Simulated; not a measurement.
Cs2ZrF6:
```cif
data_Cs2F6Zr
_chemical_formula_sum 'Cs2 Zr1 F6'
_space_group_name_H-M_alt 'P-3m1'
_space_group_IT_number 164
_space_group_name_Hall '-P 3 2"'
_cell_length_a 6.40026
_cell_length_b 6.40026
_cell_length_c 4.97638
_cell_angle_alpha 90.000
_cell_angle_beta 90.000
_cell_angle_gamma 120.000
loop_
_atom_site_label
_atom_site_type_symbol
_atom_site_symmetry_multiplicity
_atom_site_Wyckoff_symbol
_atom_site_fract_x
_atom_site_fract_y
_atom_site_fract_z
_atom_site_occupancy
Cs1 Cs 2 d 0.66667 0.33333 0.30221 1
Zr1 Zr 1 a 0.00000 0.00000 0.00000 1
F1 F 6 i 0.15213 0.30427 0.22294 1
```

Relaxed at zero pressure with DFT-r²SCAN with PAW potentials.

**Question.** The volume is lowered by 3 % and shape and atoms relax at that volume. What pressure results, and how do the axes share the change?

**Answer.** 0.8 GPa; a -0.8 %, b -0.8 %, c -1.3 %; the energy rises by 1 meV/atom.

**Question.** The gap sampled on the k-mesh is 7.71 eV before. And after?

**Answer.** 7.71 eV.

**Question.** Give the new structure.

**Answer.** 
Space group P-3m1 (No. 164); a = b = 6.346 Å, c = 4.909 Å, α = β = 90.00°, γ = 120.00°

| atom | site | symmetry | x | y | z |
|---|---|---|---|---|---|
| Cs | 2d | 3m. | 0.6667 | 0.3333 | 0.2994 |
| Zr | 1a | -3m. | 0.0000 | 0.0000 | 0.0000 |
| F | 6i | .m. | 0.1533 | 0.3066 | 0.2254 |

The phase is kept; no other phase was compared at this pressure.

The workflow started from a Materials Project entry (that database holds measured and hypothetical structures alike); the Crystallography Open Database files this formula in space group No. 164, but the cells were not matched. Its standing as an ambient phase is unchecked. The r²SCAN relaxation kept the symmetry of its start; whether a distortion lowers the energy is not shown. The run is not spin-polarised. Scalar-relativistic: spin–orbit coupling is off unless named, which matters more the heavier the elements.

Potentials: the later of the program's two PAW sets.
